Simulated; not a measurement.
Polymorphs of BN, each relaxed with PBE+D3(BJ) in a plane-wave PAW code:

A: P6_222, a = 2.595 Å, b = 2.595 Å, c = 5.799 Å, α = 90.00°, β = 90.00°, γ = 120.00°

B: P6_3mc, a = b = 2.506 Å, c = 19.799 Å, α = β = 90.00°, γ = 120.00°

C: P6/mmm, a = b = 3.7354 Å, c = 2.6175 Å, α = β = 90.00°, γ = 120.00°

D: P6_3/mmc, a = 2.506 Å, b = 2.506 Å, c = 13.766 Å, α = 90.00°, β = 90.00°, γ = 120.00°

Question: Order them by energy per atom at 0 K (lowest first) at the level PBE+D3(BJ).

Answer: B (+0 meV/atom), D (+6 meV/atom), C (+849 meV/atom), A (+923 meV/atom)

Question: Give each one's gap.

Answer: A 3.71 eV; B 4.16 eV; C 2.56 eV; D 3.86 eV.

Typed or built starts, not in the databases checked: A; C. Not the usual ambient phase: A; B; C; D. All cells were relaxed under the symmetry of their starts (and spin orders); stability against distortions was not tested throughout.

Energies hold the estimated change up to a 700 eV cutoff; steps of a few meV lie near the error of the meshes.

Potentials: the later of the program's two PAW sets.
